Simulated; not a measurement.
CdTe, in the lowest among the structures calculated here: F-43m (No. 216), cF8, zinc blende type; a = b = c = 6.4886 Å, α = β = γ = 90.00°; Te 4d (0.750, 0.750, 0.750); Cd 4b (0.500, 0.500, 0.500). Calculation: PBEsol (plane waves to 420 eV, PAW, scalar-relativistic). Element references, the lowest calculated here: Te (P3₁21), Cd (P6₃/mmc).

Total energies (eV/atom, σ → 0; comparable only within this code, potentials and settings):

| phase | E (eV/atom) |
|---|---|
| CdTe (F-43m) | -7543.172 |
| Te (P3₁21) | -6901.513 |
| Cd (P6₃/mmc) | -8184.063 |

What is the formation energy of this F-43m form of CdTe from the elements?

E_f = -7543.172 − [1 × (-8184.063) + 1 × (-6901.513)] / 2 = -0.38 eV/atom (-0.8 eV per formula unit).

Static energies, no anion corrections, no zero-point energy. Values are rounded to 0.01 eV/atom. Spin-orbit coupling is missing from these energies, which matters for elements this heavy. The compounds carry no spin polarisation.
